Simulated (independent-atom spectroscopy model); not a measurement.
**X-ray reflectivity of Hf / Cr / Al₂O₃**

Model calculation of the specular X-ray reflectivity by Parratt recursion with Névot-Croce roughness and Henke factors; no beam divergence or background; θ is the grazing angle of incidence, not 2θ. Photon energy 6930.3 eV; layers from the top.

```
layer  density (g/cm³)  thickness (nm)  roughness of its top (nm)
   Hf            12.32            13.9                       0.15
   Cr             6.86            19.4                       0.93
Al₂O₃             3.95       substrate                       0.51
```

| θ (°) | log₁₀ R |
| --- | --- |
| 0.08 | -0.01 |
| 0.11 | -0.02 |
| 0.14 | -0.02 |
| 0.17 | -0.03 |
| 0.2 | -0.04 |
| 0.23 | -0.04 |
| 0.26 | -0.05 |
| 0.29 | -0.06 |
| 0.32 | -0.07 |
| 0.35 | -0.08 |
| 0.38 | -0.10 |
| 0.41 | -0.12 |
| 0.44 | -0.15 |
| 0.47 | -0.20 |
| 0.5 | -0.28 |
| 0.53 | -0.43 |
| 0.56 | -0.68 |
| 0.59 | -0.96 |
| 0.62 | -1.27 |
| 0.65 | -1.50 |
| 0.68 | -1.38 |
| 0.71 | -1.31 |
| 0.74 | -1.41 |
| 0.77 | -1.59 |
| 0.8 | -1.70 |
| 0.83 | -1.78 |
| 0.86 | -1.99 |
| 0.89 | -2.30 |
| 0.92 | -2.29 |
| 0.95 | -2.12 |
| 0.98 | -2.10 |
| 1.01 | -2.20 |
| 1.04 | -2.29 |
| 1.07 | -2.26 |
| 1.1 | -2.27 |
| 1.13 | -2.41 |
| 1.16 | -2.67 |
| 1.19 | -2.81 |
| 1.22 | -2.72 |
| 1.25 | -2.67 |
| 1.28 | -2.76 |
| 1.31 | -2.87 |
| 1.34 | -2.82 |
| 1.37 | -2.73 |
| 1.4 | -2.74 |
| 1.43 | -2.89 |
| 1.46 | -3.07 |
| 1.49 | -3.10 |
| 1.52 | -3.05 |
| 1.55 | -3.08 |
| 1.58 | -3.22 |
| 1.61 | -3.32 |
| 1.64 | -3.24 |
| 1.67 | -3.15 |
| 1.7 | -3.17 |
| 1.73 | -3.29 |
| 1.76 | -3.40 |
| 1.79 | -3.38 |
| 1.82 | -3.34 |
| 1.85 | -3.39 |

The reflectivity stays below one half from 0.53° on. Away from its ends the grid shows 8 minima deeper than 0.02 in log₁₀ R, and log₁₀ R is -3.4 at 1.85°.
